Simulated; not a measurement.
With plane-wave PAW r²SCAN, Si2Ni in the fluorite or antifluorite type structure (Fm-3m) relaxes to a = 5.384 Å. Ni has 8 nearest neighbours from 2.33 Å (cubic). Its formation energy from the elements is -0.35 eV/atom, with no fitted shifts.

Electronic character: metallic (no gap). The magnetic state found is non-magnetic (starting moments vanished).

An equation-of-state fit gives a bulk modulus of 1630 kbar. The relaxed-ion elastic constants in GPa are C11 = 204, C12 = 142, C44 = 92.5. The elastic constants imply a Debye temperature near 497 K. The phonon dispersion is stable (no imaginary branch). The highest mode at Γ lies at 332 cm^-1. Bader charges are Ni -0.97, Si +0.48 e.

Symmetry was held in the r²SCAN relaxation. The workflow began spin-polarised and lost its moments. As this level gives no gap, shear constants depend on the k-mesh and smearing (Fermi–Dirac, 0.1 eV here). As this level gives no gap, phonon frequencies hold no LO–TO term and depend on the k-mesh and smearing (Fermi–Dirac, 0.1 eV here). The references are the lowest solids computed at this level, not always the standard phases.

Potentials: the later of the program's two PAW sets.
